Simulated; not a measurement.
ZnO:
```
CELL_PARAMETERS angstrom
      0.00000     2.16496     2.16496
      2.16496     0.00000     2.16496
      2.16496     2.16496     0.00000
ATOMIC_POSITIONS crystal
  Zn 0.50000 0.50000 0.50000
  O  0.00000 0.00000 0.00000
```

Relaxed with PBE. Special points in fractions of this cell's reciprocal vectors: Γ (0.000, 0.000, 0.000); X (0.500, 0.000, 0.500); U (0.625, 0.250, 0.625); K (0.375, 0.375, 0.750); L (0.500, 0.500, 0.500); W (0.500, 0.250, 0.750).

**Question.** List the band energies nearest the valence-band maximum at these points for plane-wave PAW PBE.

**Answer.** In eV from the valence-band maximum; about four levels below and three above (degenerate sets whole), none deeper than 8.9 eV; … stands for higher levels left out; points with the same levels are listed once.

```
k                          below  above
-  -----------------------------  -----
Γ  -4.64 -4.64 -1.24 -1.24 -1.24      …
X  -4.34 -4.34 -4.07 -2.60 -2.60      …
U        -4.40 -3.61 -3.05 -1.38      …
L    -4.44 -4.44 -3.61 0.00 0.00      …
W        -4.16 -3.31 -3.31 -2.07      …
```

Space group Fm-3m (rock salt). This is a known high-pressure phase of the composition, computed here at zero pressure and temperature. Symmetry was held in the PBE relaxation; phonons on a q-mesh show no instability.

Potentials: the later of the program's two PAW sets.
